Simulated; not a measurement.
Electric field gradients in K2PtC6N6

The cell is a diffraction structure from the COD, its atoms then relaxed with PBE in this cell.

Space group P-31m (No. 162); a = 7.3928, c = 6.6613 Å, γ = 120.00°.

| site | Wyckoff | site symmetry | x | y | z |
| --- | --- | --- | --- | --- | --- |
| K | 2d | 3.2 | 0.3333 | 0.6667 | 0.5000 |
| Pt | 1a | -3.m | 0.0000 | 0.0000 | 0.0000 |
| C | 6k | ..m | 0.2230 | 0.2230 | 0.1740 |
| N | 6k | ..m | 0.3513 | 0.3513 | 0.2751 |

One atom of each set is listed.

Computed with an electronic-structure code: DFT, r2SCAN, plane waves and PAW, scalar-relativistic, 500 eV cutoff, Γ-centred 5×5×5 k-points, Fermi–Dirac smearing 0.05 eV.

V_zz is the principal component of the electric field gradient with the largest magnitude, η = (V_xx − V_yy)/V_zz and C_Q = eQV_zz/h.

39K: I = 3/2, Q = 60.30 mb; 14N: I = 1, Q = 20.44 mb. Q values from Pyykkö, Mol. Phys. 116, 1328 (2018).

Task: Give the quadrupolar parameters of the distinct sites.

Result: 

```tsv
site	atoms	first shell	V_xx, V_yy, V_zz (10²¹ V/m²)	η	C_Q (MHz)
K	2	6 N at 2.83 Å	-0.39, -0.39, 0.77	0.00	1.12
Pt	1	6 C at 2.02 Å	0.18, 0.18, -0.35	0.00	–
C	6	1 N at 1.16 Å, 1 Pt at 2.02 Å, angle 180°	2.02, 2.31, -4.32	0.07	–
N	6	1 C at 1.16 Å; also 2 K at 2.83 Å, 1 Pt at 3.18 Å	3.71, 3.74, -7.45	0.00	-3.68
```

An axis of threefold or higher order runs through K and Pt, so V_zz lies along it and η is zero. At C V_zz points along the shorter of its two bonds, to N (within 1°). At N V_zz points along its bond to C (within 1°).

Pt, C have no stable isotope with a ground-state quadrupole moment in the table, so no C_Q is given.

The largest force is 0.9 eV/Å, so the atoms aren't at the calculated equilibrium and relaxing them would move these values. Spin–orbit coupling is left out, which by the program's warning shifts gradients at and beside heavy atoms such as Pt by some per cent, and by up to a factor of two. With these PAW files V_zz is typically within 2 to 3 % of all-electron values, but misses above 10 % occur on Pt. The database entry as given showed forces above 3 eV/Å or a pressure above 30 GPa, though relaxing it moves no atom far.

The run behind this (15 atoms in its input) took 72 s on one thread of Arm Neoverse V1, with a peak memory of 1.3 GiB. Launch command: `dft run input.yaml --threads 1 --pin off --max-ram 3072MiB --backend cpu --events-out ev --progress --plain --runs-dir out`. The host was shared, so the time is rough. The program was a development build.
